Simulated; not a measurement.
**Question.** Free-standing sheets of FSi, capped honeycomb (chair)-type layer and MoAs4Si2, MA2Z4 (prismatic core, outer Z over the empty site)-type layer are relaxed with PBE in a plane-wave PAW code. Aligned at the vacuum level, what band offsets and what type of junction result?

**Answer.** FSi: VBM -6.44, CBM -5.76 eV; MoAs4Si2: VBM -4.84, CBM -4.23 eV. Valence offset 1.61 eV (MoAs4Si2 higher), conduction offset 1.53 eV (FSi lower): type III (broken gap).

Mismatch of the primitive lattice constants: 3.967 against 3.618 Å, 9.6 %.

Natural alignment of Kohn–Sham levels: no interface dipole, strain or quasiparticle shift.

All cells were relaxed under the symmetry of their starts (and spin orders); stability against distortions was not tested throughout. Rows with no word on spin ran without spin polarisation. Spin–orbit coupling is left out wherever it is not named. Constructed layers (a layer type filled with these elements): FSi, capped honeycomb (chair)-type layer; MoAs4Si2, MA2Z4 (prismatic core, outer Z over the empty site)-type layer.

Potentials: the earlier of the program's two PAW sets.
